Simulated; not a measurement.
LaSi₂ in space group I4_1/amd (No. 141; La on 4b, Si on 8e) at seven volumes, the unnamed program at the LDA level (PAW), shape and atoms relaxed at each. One row is withheld.

```csv
V (Å³/atom),P (GPa)
18.729,10.37
19.347,6.32
19.964,2.89
20.582,0.00
21.199,-2.42
21.816,?
22.434,-6.30
```

Task: Fit the shown pressures and predict the withheld one.

Result: P = (3/2)B₀(x^(7/2) − x^(5/2))[1 + (3/4)(B′ − 4)(x − 1)] with x = (V₀/V)^(2/3). Least squares on the six rows gives V₀ = 20.584 Å³/atom, B₀ = 88.7 GPa, B′ = 4.51. At V = 21.816, x = 0.9620 and P = -4.52 GPa. The run itself gave -4.50 GPa.

The workflow started from a Materials Project entry (that database holds measured and hypothetical structures alike); the Crystallography Open Database files this formula in space group No. 141, but the cells were not matched. Its standing as an ambient phase is unchecked. Symmetry was held in the LDA relaxation; whether a distortion lowers the energy is not shown. Scalar-relativistic: spin–orbit coupling is off unless named, which matters more the heavier the elements.

Potentials: the later of the program's two PAW sets.
